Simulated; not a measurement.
An input:

Input:
```yaml
crystal:
  lattice:
    - [1.8781910556, 1.0843741116, 3.5147445524]
    - [-1.8781910556, 1.0843741116, 3.5147445524]
    - [0.0, -2.1687482231, 3.5147445524]
  atoms:
    - { symbol: As, position: [0.226, 0.226, 0.226] }
    - { symbol: As, position: [0.774, 0.774, 0.774] }
kpoints:
  mp_grid: { grid: [8, 8, 8] }
basis: { xc_grid: 2 }
hamiltonian:
  xc: pbe
  dispersion: d3bj
  pseudopotentials: { paw: { folder: ./paw }, kind: paw }
scf:
  occupations: { method: gaussian, width: 0.05 }
relax:
  f_tol: 0.02
  max_steps: 150
  cell: {}
output: { eigenvalues: true }
```

Task: How many symmetry operations and irreducible k-points will the run report?

Result: 12 operations, 65 of 512 k-points.

Task: With a cutoff of 420 eV, how many plane waves at Γ?

Result: 845.

It took very roughly 23 core-seconds on shared server cores.

Space group R-3m (A7 (α-As type)). Symmetry was held in the PBE+D3(BJ) relaxation.

Potentials: the earlier of the program's two PAW sets.

The program is a plane-wave DFT code.
